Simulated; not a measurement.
A run. Input:

Input:
```yaml
crystal:
  lattice:
    - [5.0530600895, 0.0, 0.0]
    - [-2.5265300447, 4.3760784043, 0.0]
    - [0.0, 0.0, 8.2361973662]
  atoms:
    - { symbol: Ti, position: [0.6666666667, 0.3333333333, 0.75] }
    - { symbol: Ti, position: [0.3333333333, 0.6666666667, 0.25] }
    - { symbol: Ti, position: [0.0, 0.0, 0.5] }
    - { symbol: Ti, position: [0.0, 0.0, 0.0] }
    - { symbol: Ni, position: [0.5, 0.5, 0.0] }
    - { symbol: Ni, position: [0.0, 0.5, 0.5] }
    - { symbol: Ni, position: [0.5, 0.0, 0.0] }
    - { symbol: Ni, position: [0.5, 0.5, 0.5] }
    - { symbol: Ni, position: [0.0, 0.5, 0.0] }
    - { symbol: Ni, position: [0.5, 0.0, 0.5] }
    - { symbol: Ni, position: [0.8277440916, 0.6554881833, 0.25] }
    - { symbol: Ni, position: [0.1722559084, 0.3445118167, 0.75] }
    - { symbol: Ni, position: [0.1722559084, 0.8277440916, 0.75] }
    - { symbol: Ni, position: [0.8277440916, 0.1722559084, 0.25] }
    - { symbol: Ni, position: [0.3445118167, 0.1722559084, 0.25] }
    - { symbol: Ni, position: [0.6554881833, 0.8277440916, 0.75] }
kpoints:
  mp_grid: { grid: [9, 9, 5] }
hamiltonian:
  xc: r2scan
  pseudopotentials: { kind: paw }
scf:
  occupations: { method: gaussian, width: 0.1 }
relax:
  f_tol: 0.002
  max_steps: 60
  cell: { stress_tol: 0.03 }
output: { eigenvalues: true }
```

Output (shortened):

```
Pseudopotential: Ti, paw, valence charge 12
Pseudopotential: Ni, paw, valence charge 18
Functional definition: r2SCAN
Crystal: 16 atoms, lattice volume = 182.124 Å³
Basis set: ecut = 500 eV, 4621 PW (Γ), exchange–correlation on 160×160×256 points (64 copies of the dense FFT grid, shifted against one another)
Bands: 159, of which v1, the nominal top of the filled ones, is band 132 counted from 1 (131 counted from 0)
Symmetry: 24 space group operations
Space group: P63/mmc (ITA 194), of the structure as read, at distance tolerance 5.7e-5 Å
k-points: 36 of 405
SCF iter   1: F=—  HF=-80168.366418 eV  |F-HF|=—  |Δ(HF+E_count)|=         —  Δρ=6.21e-2  dr2=7.46e0  dr2_τ=6.34e-1  ethr=1.77e-3  ⟨swp⟩=4.8  Hψ=17018  notcnv=0  defer=40
preconditioner: auto → Kerker (q_TF=auto, 2.902 Å⁻¹)
SCF iter   2: F=—  HF=-80169.303903 eV  |F-HF|=—  |Δ(HF+E_count)|=   9.37e-1  Δρ=8.30e-2  dr2=9.72e0  dr2_τ=2.99e-1  ethr=1.77e-3  ⟨swp⟩=3.0  Hψ=9587  notcnv=0  defer=675
SCF iter   3: F=—  HF=-80168.500863 eV  |F-HF|=—  |Δ(HF+E_count)|=   8.03e-1  Δρ=1.04e-2  dr2=7.48e-2  dr2_τ=2.88e-3  ethr=1.77e-3  ⟨swp⟩=4.1  Hψ=9283  notcnv=0  defer=638
SCF iter   4: F=—  HF=-80168.491244 eV  |F-HF|=—  |Δ(HF+E_count)|=   9.62e-3  Δρ=1.35e-2  dr2=2.88e-1  dr2_τ=5.63e-3  ethr=2.83e-5  ⟨swp⟩=2.2  Hψ=11494  notcnv=0  defer=592
SCF iter   5: F=—  HF=-80168.482314 eV  |F-HF|=—  |Δ(HF+E_count)|=   8.93e-3  Δρ=7.93e-3  dr2=8.67e-2  dr2_τ=5.43e-4  ethr=2.83e-5  ⟨swp⟩=2.2  Hψ=7924  notcnv=0  defer=592
SCF iter   6: F=—  HF=-80168.479137 eV  |F-HF|=—  |Δ(HF+E_count)|=   3.18e-3  Δρ=2.30e-3  dr2=1.35e-2  dr2_τ=1.74e-4  ethr=2.83e-5  ⟨swp⟩=2.1  Hψ=7396  notcnv=0  defer=592
SCF iter   7: F=—  HF=-80168.480389 eV  |F-HF|=—  |Δ(HF+E_count)|=   1.25e-3  Δρ=3.08e-3  dr2=1.37e-2  dr2_τ=2.92e-4  ethr=5.12e-6  ⟨swp⟩=2.0  Hψ=7431  notcnv=0  defer=592
SCF iter   8: F=—  HF=-80168.479700 eV  |F-HF|=—  |Δ(HF+E_count)|=   6.89e-4  Δρ=1.31e-3  dr2=2.57e-3  dr2_τ=2.47e-5  ethr=5.12e-6  ⟨swp⟩=1.0  Hψ=5132  notcnv=0  defer=592
SCF iter  13: F=-80168.479890 eV  HF=-80168.479890 eV  |F-HF|=4.86e-8  |Δ(HF+E_count)|=   1.72e-8  Δρ=6.30e-6  dr2=5.50e-8  dr2_τ=2.95e-10  ethr=3.79e-11  ⟨swp⟩=3.0  Hψ=22665  notcnv=0
SCF 1 converged in 13 iterations: F = -80168.479890 eV  dr2 = 5.50e-8
relax step   1: F+E_penalty+E_count = -80168.47989022 eV  Δ(F+E_penalty+E_count) = +0.000e0 eV  max|allowed force component| = 7.859e-3 eV/Å  Δτ_max = 0.0000 Å  P = +0.018 GPa  Ω = 182.124 Å³  (13 SCF iters, dr2 threshold 1.00e-7 eV, accepted)
Crystal: 16 atoms, lattice volume = 182.130 Å³
iter 1 solved again at ethr=1.92e-9 eV; its pass at ethr=3.10e-3 eV (dr2=5.07e-6 eV) is discarded
SCF iter   1: F=—  HF=-80168.479893 eV  |F-HF|=—  |Δ(HF+E_count)|=         —  Δρ=4.91e-5  dr2=4.91e-6  dr2_τ=2.06e-5  ethr=1.92e-9  ⟨swp⟩=2.4  Hψ=21207  notcnv=0
preconditioner: auto → Kerker (q_TF=auto, 2.902 Å⁻¹)
SCF iter   2: F=—  HF=-80168.479912 eV  |F-HF|=—  |Δ(HF+E_count)|=   1.86e-5  Δρ=3.01e-5  dr2=1.51e-6  dr2_τ=4.69e-8  ethr=1.86e-9  ⟨swp⟩=2.0  Hψ=10478  notcnv=0
SCF iter   3: F=—  HF=-80168.479912 eV  |F-HF|=—  |Δ(HF+E_count)|=   1.64e-7  Δρ=4.12e-5  dr2=2.30e-6  dr2_τ=4.97e-8  ethr=5.71e-10  ⟨swp⟩=2.0  Hψ=7891  notcnv=0
SCF iter   4: F=—  HF=-80168.479912 eV  |F-HF|=—  |Δ(HF+E_count)|=   1.80e-7  Δρ=7.66e-6  dr2=1.41e-7  dr2_τ=2.74e-9  ethr=5.71e-10  ⟨swp⟩=2.4  Hψ=7418  notcnv=0
SCF iter   5: F=—  HF=-80168.479912 eV  |F-HF|=—  |Δ(HF+E_count)|=  3.78e-10  Δρ=1.03e-5  dr2=1.42e-7  dr2_τ=8.01e-10  ethr=5.32e-11  ⟨swp⟩=2.0  Hψ=8210  notcnv=0
SCF iter   6: F=-80168.479912 eV  HF=-80168.479912 eV  |F-HF|=2.24e-8  |Δ(HF+E_count)|=   7.45e-9  Δρ=4.35e-6  dr2=2.83e-8  dr2_τ=2.96e-10  ethr=1.09e-11  ⟨swp⟩=4.0  Hψ=25231  notcnv=0
SCF 2 converged in 6 iterations: F = -80168.479912 eV  dr2 = 2.83e-8
relax step   2: F+E_penalty+E_count = -80168.47991201 eV  Δ(F+E_penalty+E_count) = -2.179e-5 eV  max|allowed force component| = 4.779e-3 eV/Å  Δτ_max = 0.0002 Å  P = +0.009 GPa  Ω = 182.130 Å³  energy of the carried Pulay correction = -6.216e-6 eV  (6 SCF …
Crystal: 16 atoms, lattice volume = 182.135 Å³
iter 1 solved again at ethr=4.37e-9 eV; its pass at ethr=3.10e-3 eV (dr2=1.15e-5 eV) is discarded
SCF iter   1: F=—  HF=-80168.479889 eV  |F-HF|=—  |Δ(HF+E_count)|=         —  Δρ=5.79e-5  dr2=1.10e-5  dr2_τ=3.62e-5  ethr=4.37e-9  ⟨swp⟩=2.0  Hψ=21179  notcnv=0
preconditioner: auto → Kerker (q_TF=auto, 2.902 Å⁻¹)
SCF iter   2: F=—  HF=-80168.479918 eV  |F-HF|=—  |Δ(HF+E_count)|=   2.97e-5  Δρ=2.43e-5  dr2=1.09e-6  dr2_τ=8.86e-8  ethr=4.16e-9  ⟨swp⟩=2.0  Hψ=10475  notcnv=0
SCF iter   3: F=—  HF=-80168.479919 eV  |F-HF|=—  |Δ(HF+E_count)|=   2.15e-7  Δρ=3.17e-5  dr2=1.82e-6  dr2_τ=1.29e-8  ethr=4.11e-10  ⟨swp⟩=2.0  Hψ=7665  notcnv=0
SCF iter   4: F=—  HF=-80168.479919 eV  |F-HF|=—  |Δ(HF+E_count)|=   1.38e-8  Δρ=3.34e-5  dr2=1.72e-6  dr2_τ=1.05e-8  ethr=4.11e-10  ⟨swp⟩=2.0  Hψ=7722  notcnv=0
SCF iter   5: F=—  HF=-80168.479918 eV  |F-HF|=—  |Δ(HF+E_count)|=   1.12e-7  Δρ=1.08e-5  dr2=2.26e-7  dr2_τ=1.80e-9  ethr=4.11e-10  ⟨swp⟩=1.0  Hψ=5724  notcnv=0
SCF iter   6: F=—  HF=-80168.479918 eV  |F-HF|=—  |Δ(HF+E_count)|=   1.78e-8  Δρ=5.56e-6  dr2=4.52e-8  dr2_τ=5.93e-10  ethr=8.55e-11  ⟨swp⟩=1.6  Hψ=5912  notcnv=0
SCF iter   7: F=—  HF=-80168.479918 eV  |F-HF|=—  |Δ(HF+E_count)|=   4.44e-9  Δρ=4.17e-6  dr2=2.42e-8  dr2_τ=7.61e-10  ethr=1.71e-11  ⟨swp⟩=2.0  Hψ=8707  notcnv=0
SCF iter   8: F=-80168.479918 eV  HF=-80168.479918 eV  |F-HF|=2.04e-10  |Δ(HF+E_count)|=   1.73e-9  Δρ=7.25e-7  dr2=5.08e-10  dr2_τ=2.19e-11  ethr=2.64e-12  ⟨swp⟩=3.3  Hψ=21519  notcnv=0
SCF 3 converged in 8 iterations: F = -80168.479918 eV  dr2 = 5.08e-10
relax step   3: F+E_penalty+E_count = -80168.47991847 eV  Δ(F+E_penalty+E_count) = -6.458e-6 eV  max|allowed force component| = 2.946e-5 eV/Å  Δτ_max = 0.0003 Å  P = +0.002 GPa  Ω = 182.135 Å³  energy of the carried Pulay correction = -1.072e-5 eV  (8 SCF …
Crystal: 16 atoms, lattice volume = 182.135 Å³
iter 1 solved again at ethr=2.91e-8 eV; its pass at ethr=3.10e-3 eV (dr2=7.69e-5 eV) is discarded
SCF iter   1: F=—  HF=-80168.479610 eV  |F-HF|=—  |Δ(HF+E_count)|=         —  Δρ=1.38e-6  dr2=8.53e-10  dr2_τ=2.45e-9  ethr=2.91e-8  ⟨swp⟩=4.0  Hψ=37795  notcnv=0
preconditioner: auto → Kerker (q_TF=auto, 2.902 Å⁻¹)
SCF iter   2: F=—  HF=-80168.479924 eV  |F-HF|=—  |Δ(HF+E_count)|=   3.14e-4  Δρ=9.56e-7  dr2=9.73e-10  dr2_τ=1.50e-10  ethr=1.00e-12  ⟨swp⟩=4.0  Hψ=18038  notcnv=0
SCF iter   3: F=—  HF=-80168.479924 eV  |F-HF|=—  |Δ(HF+E_count)|=  3.49e-10  Δρ=1.22e-6  dr2=1.87e-9  dr2_τ=6.35e-11  ethr=1.00e-12  ⟨swp⟩=2.4  Hψ=8030  notcnv=0
SCF iter   4: F=—  HF=-80168.479924 eV  |F-HF|=—  |Δ(HF+E_count)|=  5.82e-11  Δρ=4.53e-7  dr2=2.66e-10  dr2_τ=3.27e-11  ethr=1.00e-12  ⟨swp⟩=1.0  Hψ=5724  notcnv=0
SCF iter   5: F=—  HF=-80168.479924 eV  |F-HF|=—  |Δ(HF+E_count)|=    0.00e0  Δρ=2.60e-7  dr2=1.07e-10  dr2_τ=1.36e-12  ethr=1.00e-12  ⟨swp⟩=1.0  Hψ=5724  notcnv=0
SCF iter   6: F=—  HF=-80168.479924 eV  |F-HF|=—  |Δ(HF+E_count)|=    0.00e0  Δρ=2.44e-7  dr2=9.69e-11  dr2_τ=7.35e-13  ethr=1.00e-12  ⟨swp⟩=1.0  Hψ=5724  notcnv=0
SCF iter   7: F=-80168.479924 eV  HF=-80168.479924 eV  |F-HF|=1.46e-11  |Δ(HF+E_count)|=  1.46e-11  Δρ=9.61e-8  dr2=1.82e-11  dr2_τ=3.26e-13  ethr=1.00e-12  ⟨swp⟩=3.0  Hψ=20998  notcnv=0
SCF 4 converged in 7 iterations: F = -80168.479924 eV  dr2 = 1.82e-11
relax step   4: F+E_penalty+E_count = -80168.47992399 eV  Δ(F+E_penalty+E_count) = -5.523e-6 eV  max|allowed force component| = 5.383e-5 eV/Å  Δτ_max = 0.0000 Å  P = +0.002 GPa  Ω = 182.135 Å³  stress off target by 2.00e-3 GPa  SCF on the basis re-selected at …
basis re-selected at this cell: Δ(F+E_penalty+E_count) = -5.523e-6 eV, ΔP = +0.000 GPa vs the last step
the relaxation is at rest under the 24 symmetry operations that the run kept from its start: a minimum is not shown …
SCF converged after 7 iterations
Free energy (F): -80168.479924 eV
Harris-Foulkes:  -80168.479924 eV  (|F-HF|=1.46e-11)
Internal energy: -80168.464228 eV  (E = F + TS)
E sigma→0 (E₀):  -80168.472076 eV
Entropy (-TS):   -0.015696 eV (-0.981 meV/atom)
Fermi energy:    18.455421 eV
--- Per-component energies (eV) ---
  E_band       = -4143.238761
  E_kinetic    = 4506.434299
  E_local      = -45704.540466  (includes V_loc(G=0)·N_el)
  E_nonlocal   = 7695.210237
  E_hartree    = 19308.788859
  E_xc         = -1329.725083
  E_vxc        = -1956.024908  (∫ρ·V_xc dr)
  E_paw        = -23954.289258  (= ΣΔE_a)
  E_vpaw       = -7445.344821  (= ΣTr[D̂ρ^β])
  E_aug_tail   = 0.003056  (compensation charges beyond the density's cutoff)
  E_vtau       = 143.445540  (kinetic-family band-sum trace: ∫τ·v_τ [+ j·A + Jᵃ·Aᵃ] dr)
  E_ewald      = -40685.731220
  E_core_change = -4.614652  (= ΣΔE_core)
  E_smearing   = -0.015696  (= −TS)
  E_closure    = 0.000000  (closes the sum)
  Σ components = -80168.479924   (vs F -80168.479924, Δ=0.00e0)
  [band-id]    e_kinetic+e_local+e_nonlocal+2·e_hartree+e_vxc+e_vpaw+e_augmentation_tail+e_vtau = -4143.239345   (vs E_band -4143.238761, Δ=-5.84e-4)
--- Forces (eV/Å), atoms counted from 1 ---
  atom   1  Ti     0.00000000     0.00000000     0.00000000
  atom   2  Ti     0.00000000     0.00000000     0.00000000
  atom   3  Ti     0.00000000     0.00000000     0.00000000
  atom   4  Ti     0.00000000     0.00000000     0.00000000
  atom   5  Ni     0.00000000     0.00000000     0.00000000
  atom   6  Ni     0.00000000     0.00000000     0.00000000
  atom   7  Ni     0.00000000     0.00000000     0.00000000
  atom   8  Ni     0.00000000     0.00000000     0.00000000
  atom   9  Ni     0.00000000     0.00000000     0.00000000
  atom  10  Ni     0.00000000     0.00000000     0.00000000
  atom  11  Ni     0.00000000    -0.00005383     0.00000000
  atom  12  Ni     0.00000000     0.00005383     0.00000000
  atom  13  Ni     0.00004662    -0.00002692     0.00000000
  atom  14  Ni    -0.00004662     0.00002692     0.00000000
  atom  15  Ni     0.00004662     0.00002692     0.00000000
  atom  16  Ni    -0.00004662    -0.00002692     0.00000000
  max |Σ_I F_I| component: 3.59e-17 eV/Å
--- Stress (GPa, compression-positive) ---
        0.002001       0.000000       0.000000
        0.000000       0.002001       0.000000
        0.000000       0.000000       0.000805
  P = ⅓ Tr σ = 0.0016 GPa (0.016 kbar)
--- Band table (eV; the first three rows and the last of 36) ---
  k-point 0: bands = ["-88.6575", "-88.6500", "-88.6426", "-88.6371", "-88.6371", "-88.6351", "-88.6342", "-88.6342", "-88.6281", "-88.6281", "-88.6252", "-88.6252", "-47.6785", "-47.6785", "-47.6651", "-47.6617", "-47.6565", "-47.6565", "-47.6330", …
  k-point 1: bands = ["-88.6570", "-88.6512", "-88.6414", "-88.6369", "-88.6369", "-88.6356", "-88.6346", "-88.6346", "-88.6278", "-88.6278", "-88.6254", "-88.6254", "-47.6768", "-47.6768", "-47.6647", "-47.6620", "-47.6594", "-47.6594", "-47.6312", …
  k-point 2: bands = ["-88.6556", "-88.6535", "-88.6391", "-88.6370", "-88.6363", "-88.6363", "-88.6354", "-88.6354", "-88.6269", "-88.6269", "-88.6260", "-88.6260", "-47.6722", "-47.6722", "-47.6657", "-47.6657", "-47.6637", "-47.6627", "-47.6267", …
  k-point 35: bands = ["-88.6493", "-88.6493", "-88.6403", "-88.6397", "-88.6384", "-88.6384", "-88.6321", "-88.6321", "-88.6305", "-88.6305", "-88.6273", "-88.6267", "-47.6689", "-47.6689", "-47.6545", "-47.6491", "-47.6303", "-47.6303", "-47.6237", …
--- Relaxed structure (3 steps of the walk, 3 accepted, 1 SCFs on fresh bases) ---
  F+E_penalty+E_count = -80168.47992399 eV   max|allowed force component| = 5.383e-5 eV/Å   (the final SCF, on the basis selected at the relaxed cell)
  cell:  # Å, volume = 182.1349 Å³
    - [5.052292894876587, -2.8863131132768723e-11, 0.0]
    - [-2.5261464474132973, 4.375413994337178, 0.0]
    - [0.0, 0.0, 8.239208545483827]
  atoms:
    - { symbol: Ti, position: [0.6666666666666669, 0.3333333333333333, 0.7499999999999999] }
    - { symbol: Ti, position: [0.33333333333333337, 0.6666666666666667, 0.25] }
    - { symbol: Ti, position: [0.0, 0.0, 0.5] }
    - { symbol: Ti, position: [0.0, 0.0, 0.0] }
    - { symbol: Ni, position: [0.5, 0.5, 0.0] }
    - { symbol: Ni, position: [0.0, 0.49999999999999994, 0.5] }
    - { symbol: Ni, position: [0.5000000000000001, 0.0, 0.0] }
    - { symbol: Ni, position: [0.5, 0.5, 0.5] }
    - { symbol: Ni, position: [-5.970152787253025e-69, 0.49999999999999994, 0.0] }
    - { symbol: Ni, position: [0.5000000000000001, 0.0, 0.5] }
    - { symbol: Ni, position: [0.8278035377259031, 0.655607075451806, 0.25] }
    - { symbol: Ni, position: [0.17219646227409705, 0.34439292454819403, 0.7499999999999999] }
    - { symbol: Ni, position: [0.17219646227409716, 0.8278035377259031, 0.7499999999999999] }
    - { symbol: Ni, position: [0.827803537725903, 0.17219646227409705, 0.25] }
    - { symbol: Ni, position: [0.3443929245481941, 0.17219646227409707, 0.25] }
    - { symbol: Ni, position: [0.6556070754518061, 0.8278035377259032, 0.7499999999999999] }
```

Cost: roughly 3 core-minutes on shared cores.

Space group P6_3/mmc. The first step of the workflow began from a Materials Project structure, measured or hypothetical; the Crystallography Open Database files this formula in space group No. 194, but the cells were not matched. Its standing as an ambient phase is unchecked. Symmetry was held in the r²SCAN relaxation; whether a distortion lowers the energy is not shown. The run is not spin-polarised.

Potentials: the later of the program's two PAW sets.

The program is a plane-wave DFT code.
